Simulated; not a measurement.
MgSe:
```yaml
crystal:
  lattice:
    - [4.22023, 0.00000, 0.00000]
    - [-2.11012, 3.65483, 0.00000]
    - [0.00000, 0.00000, 6.78239]
  atoms:
    - { symbol: Mg, position: [0.66667, 0.33333, 0.49758] }
    - { symbol: Mg, position: [0.33333, 0.66667, 0.99758] }
    - { symbol: Se, position: [0.66667, 0.33333, 0.87742] }
    - { symbol: Se, position: [0.33333, 0.66667, 0.37742] }
```

Relaxed with PBEsol. Special points in fractions of this cell's reciprocal vectors: Γ (0.000, 0.000, 0.000); M (0.500, 0.000, 0.000); K (0.333, 0.333, 0.000); A (0.000, 0.000, 0.500); L (0.500, 0.000, 0.500); H (0.333, 0.333, 0.500).

Problem. List the band energies nearest the valence-band maximum at these points for the unnamed program at the PBEsol level (PAW).

Solution. In eV from the valence-band maximum; about four levels below and three above (degenerate sets whole), none deeper than 8.9 eV; points with the same levels are listed once.

```json
[
 {"k": "Γ", "below": "-0.55 -0.55 -0.10 -0.10 0.00", "above": "2.52 3.80 6.71 6.71"},
 {"k": "M", "below": "-1.97 -1.26 -0.99 -0.46", "above": "4.04 4.56 5.06"},
 {"k": "K", "below": "-2.45 -2.45 -1.41 -1.41 -1.40", "above": "4.24 6.66 6.79 6.79"},
 {"k": "A", "below": "-0.33 -0.33 -0.33 -0.33", "above": "4.06 4.06 6.89 6.89"},
 {"k": "L", "below": "-0.91 -0.91 -0.86 -0.86", "above": "3.93 3.93 5.50 5.50"},
 {"k": "H", "below": "-2.03 -2.03 -0.57 -0.57", "above": "4.94 4.94 5.86 5.86"}
]
```

Space group P6_3mc (wurtzite). The workflow started from a Materials Project entry (that database holds measured and hypothetical structures alike); the Crystallography Open Database copy checked does not list it. COD files the formula under space group No. 225. Its standing as an ambient phase is unchecked. The PBEsol relaxation kept the symmetry of its start; its stability against distortions is not shown here. Spin–orbit coupling is left out wherever it is not named.

Potentials: the earlier of the program's two PAW sets. The files were generated under PBE; for other functionals the program regenerates the frozen cores, and for LDA and PBEsol the local potential too.
